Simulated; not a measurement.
Mn$_{3}$Si:
```yaml
crystal:
  lattice:
    - [0.00000, 2.82222, 2.82222]
    - [2.82222, 0.00000, 2.82222]
    - [2.82222, 2.82222, 0.00000]
  atoms:
    - { symbol: Mn, position: [0.25000, 0.25000, 0.25000] }
    - { symbol: Mn, position: [0.75000, 0.75000, 0.75000] }
    - { symbol: Mn, position: [0.50000, 0.50000, 0.50000] }
    - { symbol: Si, position: [0.00000, 0.00000, 0.00000] }
```

Relaxed with r²SCAN. The run started spin-polarised and ended ferrimagnetic, with the first two Mn antiparallel to the third and a net moment of 1.0 μB per cell (↑ is the majority spin). Special points in fractions of this cell's reciprocal vectors: Γ (0.000, 0.000, 0.000); X (0.500, 0.000, 0.500); U (0.625, 0.250, 0.625); K (0.375, 0.375, 0.750); L (0.500, 0.500, 0.500); W (0.500, 0.250, 0.750).

Task: List the band energies nearest the Fermi level at these points for r²SCAN in a plane-wave PAW code.

Result: In eV from the Fermi level; about four levels below and three above (degenerate sets whole), none deeper than 8.9 eV; points with the same levels are listed once.

```tsv
k	below	above
Γ ↑	-3.48 -3.48 -3.48 -0.68 -0.68	0.95 0.95 0.95
X ↑	-1.89 -0.25 -0.15 -0.15	0.84 0.84 1.04
U ↑	-1.60 -1.47 -1.02 -0.60	0.06 0.44 0.93
L ↑	-0.85 -0.85 -0.58 -0.52 -0.52	0.35 0.35 0.72
W ↑	-1.35 -1.35 -0.94 -0.37	0.27 0.27 0.28
Γ ↓	-1.77 -1.77 -1.77 -0.43 -0.43 -0.43	0.74 0.74 2.48 2.48
X ↓	-2.45 -1.58 -1.58 -0.98	0.69 1.02 1.13
U ↓	-2.18 -1.94 -1.82 -1.55	1.01 1.12 1.15
L ↓	-2.53 -2.53 -1.96 -1.74 -1.74	1.12 1.12 1.69
W ↓	-2.27 -2.27 -1.74 -1.59	1.10 1.10 1.23 1.23
```

Space group Fm-3m. The first step of the workflow began from a Materials Project structure, measured or hypothetical; the Crystallography Open Database files this formula in space group No. 225, but the cells were not matched. Its standing as an ambient phase is unchecked. The r²SCAN relaxation kept the cubic symmetry of its start; whether a distortion lowers the energy is not shown. Magnetic state: ferrimagnetic, chosen from 3 collinear starts compared on coarse meshes (ties went to the first, and starts can fall back to one state), not a proven ground state. Other orbital occupations within this spin state were not tried.

Potentials: the later of the program's two PAW sets.
